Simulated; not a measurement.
Task: Zr (bcc (W type), Im-3m) is relaxed with DFT-PBE with PAW potentials. What lattice parameters of the conventional cell result?

Result: a = 3.574 Å.

This is a known high-temperature phase of the composition, computed here at zero pressure and temperature. The PBE relaxation kept the symmetry of its start. At this level the phase is mechanically unstable. No spin polarisation was allowed.

Potentials: the later of the program's two PAW sets.
